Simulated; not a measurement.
A relaxation computed with an electronic-structure code, from input to last step.

```yaml
crystal:
  lattice:
    - [5.0693433842, 0.0, 0.0]
    - [0.0, 5.0693433842, 0.0]
    - [0.0, 0.0, 5.0693433842]
  atoms:
    - { symbol: Cd, position: [0.0, 0.0, 0.0] }
    - { symbol: Cd, position: [0.5, 0.5, 0.5] }
    - { symbol: Pd, position: [0.0, 0.5, 0.25] }
    - { symbol: Pd, position: [0.0, 0.5, 0.75] }
    - { symbol: Pd, position: [0.25, 0.0, 0.5] }
    - { symbol: Pd, position: [0.75, 0.0, 0.5] }
    - { symbol: Pd, position: [0.5, 0.75, 0.0] }
    - { symbol: Pd, position: [0.5, 0.25, 0.0] }
basis:
  ecutwfc: 420
kpoints:
  mp_grid: { grid: [4, 4, 4] }
hamiltonian:
  xc: pbe
scf:
  occupations: { method: gaussian, width: 0.1 }
  lower_state_search: "off"
output:
  forces: true
  stress: true
  eigenvalues: true
relax:
  adjacent_minimum: "off"
  f_tol: 0.04
  max_steps: 70
  cell: { stress_tol: 0.4 }
```

```bash
dft run input.yaml --threads 1 --pin off --max-ram 2560MiB --backend cpu --events-out ev --progress --plain --runs-dir out
```

All numbers below come from DFT PBE, scalar-relativistic, plane waves, PAW.

Of 4 frames 4 are shown, positions in Å and forces in eV/Å; the SCF threshold varies from step to step. Steps run on the plane waves of an earlier cell, with a Pulay correction in the pressure. The basis is chosen afresh for the last frame, the zero of the energies, and at times for earlier ones too; energy and pressure step there, also at an unchanged geometry.

```xyz
8
Lattice="5.0693 0.0000 0.0000 0.0000 5.0693 0.0000 0.0000 0.0000 5.0693" Properties=species:S:1:pos:R:3:forces:R:3 pbc="T T T" step=1 free_energy_over_end_meV_per_atom=8.12 pressure_GPa=4.78
Cd    0.0000    0.0000    0.0000    0.0000    0.0000    0.0000
Cd    2.5347    2.5347    2.5347    0.0000    0.0000    0.0000
Pd    0.0000    2.5347    1.2673    0.0000    0.0000    0.0000
Pd    0.0000    2.5347    3.8020    0.0000    0.0000    0.0000
Pd    1.2673    0.0000    2.5347    0.0000    0.0000    0.0000
Pd    3.8020    0.0000    2.5347    0.0000    0.0000    0.0000
Pd    2.5347    3.8020    0.0000    0.0000    0.0000    0.0000
Pd    2.5347    1.2673    0.0000    0.0000    0.0000    0.0000
8
Lattice="5.1837 0.0000 0.0000 0.0000 5.1837 0.0000 0.0000 0.0000 5.1837" Properties=species:S:1:pos:R:3:forces:R:3 pbc="T T T" step=2 free_energy_over_end_meV_per_atom=7.18 pressure_GPa=-3.77
Cd    0.0000    0.0000    0.0000    0.0000    0.0000    0.0000
Cd    2.5919    2.5919    2.5919    0.0000    0.0000    0.0000
Pd    0.0000    2.5919    1.2959    0.0000    0.0000    0.0000
Pd    0.0000    2.5919    3.8878    0.0000    0.0000    0.0000
Pd    1.2959    0.0000    2.5919    0.0000    0.0000    0.0000
Pd    3.8878    0.0000    2.5919    0.0000    0.0000    0.0000
Pd    2.5919    3.8878    0.0000    0.0000    0.0000    0.0000
Pd    2.5919    1.2959    0.0000    0.0000    0.0000    0.0000
8
Lattice="5.1320 0.0000 0.0000 0.0000 5.1320 0.0000 0.0000 0.0000 5.1320" Properties=species:S:1:pos:R:3:forces:R:3 pbc="T T T" step=3 free_energy_over_end_meV_per_atom=0.23 pressure_GPa=-0.31
Cd    0.0000    0.0000    0.0000    0.0000    0.0000    0.0000
Cd    2.5660    2.5660    2.5660    0.0000    0.0000    0.0000
Pd    0.0000    2.5660    1.2830    0.0000    0.0000    0.0000
Pd    0.0000    2.5660    3.8490    0.0000    0.0000    0.0000
Pd    1.2830    0.0000    2.5660    0.0000    0.0000    0.0000
Pd    3.8490    0.0000    2.5660    0.0000    0.0000    0.0000
Pd    2.5660    3.8490    0.0000    0.0000    0.0000    0.0000
Pd    2.5660    1.2830    0.0000    0.0000    0.0000    0.0000
8
Lattice="5.1320 0.0000 0.0000 0.0000 5.1320 0.0000 0.0000 0.0000 5.1320" Properties=species:S:1:pos:R:3:forces:R:3 pbc="T T T" step=4 free_energy_over_end_meV_per_atom=0.00 pressure_GPa=-0.33
Cd    0.0000    0.0000    0.0000    0.0000    0.0000    0.0000
Cd    2.5660    2.5660    2.5660    0.0000    0.0000    0.0000
Pd    0.0000    2.5660    1.2830    0.0000    0.0000    0.0000
Pd    0.0000    2.5660    3.8490    0.0000    0.0000    0.0000
Pd    1.2830    0.0000    2.5660    0.0000    0.0000    0.0000
Pd    3.8490    0.0000    2.5660    0.0000    0.0000    0.0000
Pd    2.5660    3.8490    0.0000    0.0000    0.0000    0.0000
Pd    2.5660    1.2830    0.0000    0.0000    0.0000    0.0000
```

The start puts this composition into another compound's structure type, which needn't suit it. At the end the space group is Pm-3n (tolerance 0.05 Å).

Time: 16 s on 1 thread of AMD EPYC 9B14 (Zen 4), with other jobs on the host, peak memory 0.51 GiB.

The k mesh is coarse.